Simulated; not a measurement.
The relaxed structure here is a generated cell of Pt: the first start was made by a random draw of sites in a space group, and the end was not matched to a known phase here, so it may be hypothetical. Known forms of Pt include space group No. 225.

One stationary structure of Pt. Calculation: PBEsol (plane waves to 420 eV, PAW, scalar-relativistic).

```cif
data_Pt4
_chemical_formula_sum 'Pt4'
_space_group_name_H-M_alt 'P 1'
_space_group_IT_number 1
_cell_length_a 4.38681
_cell_length_b 4.38681
_cell_length_c 4.38681
_cell_angle_alpha 109.471
_cell_angle_beta 109.471
_cell_angle_gamma 109.471
loop_
_space_group_symop_operation_xyz
  'x, y, z'
loop_
_atom_site_label
_atom_site_type_symbol
_atom_site_fract_x
_atom_site_fract_y
_atom_site_fract_z
_atom_site_occupancy
Pt1 Pt 0.60266 0.60266 0.60266 1
Pt2 Pt 0.00000 0.00000 0.39734 1
Pt3 Pt 0.00000 0.39734 0.00000 1
Pt4 Pt 0.39734 0.00000 0.00000 1
```

Q: Find the space group and the Wyckoff positions (tolerance 0.01 Å).

A: Space group I-43m (No. 217); a = 5.065 Å, b = 5.065 Å, c = 5.065 Å, α = 90.00°, β = 90.00°, γ = 90.00°

```json
[
 {"atom": "Pt", "site": "8c", "symmetry": ".3m", "x": "0.3013", "y": "0.3013", "z": "0.3013"}
]
```

Q: Give the shortest distances between elements (the closest pairs, up to four, under 3.6 Å).

A: Pt–Pt 2.64 Å.

```json
{
 "volume_per_atom": "16.25 Å³",
 "density": "19.94 g/cm³",
 "band_gap": "no gap (metallic)",
 "Density of states at the Fermi level": "about 1.4 states/eV/atom (0.05 eV Fermi–Dirac broadening, 13×13×13 k-mesh)"
}
```

No spin polarisation in the result.

The run could not lower the symmetry of its start; a shaken copy of this end point relaxes with PBEsol to I4/mmm (No. 139), 0.23 eV/atom lower.
